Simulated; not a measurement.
# CmTlS₂ (NaFeO2-type structure)

Computed with an electronic-structure code (plane waves, PAW, 420 eV cutoff): PBEsol, scalar-relativistic, collinear spin, 10×10×10 k-mesh, Gaussian smearing of 0.05 eV; PAW files: the program's generated set soft_2.

```cif
data_structure
_symmetry_space_group_name_H-M 'R-3m:H'
_symmetry_Int_Tables_number 166
_cell_length_a 4.0335
_cell_length_b 4.0335
_cell_length_c 22.0613
_cell_angle_alpha 90.000
_cell_angle_beta 90.000
_cell_angle_gamma 120.000
_cell_volume 310.84
loop_
_atom_site_label
_atom_site_type_symbol
_atom_site_symmetry_multiplicity
_atom_site_Wyckoff_symbol
_atom_site_fract_x
_atom_site_fract_y
_atom_site_fract_z
_atom_site_occupancy
Tl1 Tl 3 b 0.66667 0.33333 0.83333 1
Cm1 Cm 3 a 0.00000 0.00000 0.00000 1
S1 S 6 c 0.33333 0.66667 0.93212 1
```

This is a trial structure made by placing the elements on a prototype's sites, so it needn't be the stable form.

The run used a cell of 4 atoms; the mesh refers to it.

* Volume: 25.90 Å³/atom
* f electrons (orthogonalised atomic orbitals): Cm 7.19

(1) Estimate the band gap at this level of theory (PBEsol).

(2) Fill in the site spin moments (PBEsol).

Answers:

(1) 0.50 eV.

(2) Cm 6.57 μB.

Within 0.6 eV of the edges the projected states are 69 % S 3p at the top of the valence band and 91 % Cm 5f at the bottom of the conduction band. Without a U the empty f levels lie too low, so this edge is partly the functional's doing; with a U it could pass to the Cm d band and the gap widen.

Semilocal functionals without a U place occupied f levels too high and empty ones too low, so gaps that touch them come out too small. These numbers lack spin–orbit coupling. The run wasn't fully tested for a lower electronic state. Site moments are of spin, integrated over atomic spheres. No antiparallel order was tried.

Cost: a run of the calculation behind this (4 atoms in its input, 2 SCF iterations) took 36 s of wall time on 4 threads of Intel Xeon Platinum 8488C (Sapphire Rapids), with a peak memory of 1.8 GiB. Launch command: `dft run input.yaml --threads 4 --pin off --max-ram 4096MiB --backend cpu --events-out ev --progress --plain --runs-dir out`. The host was shared with other jobs. The program was a development build.
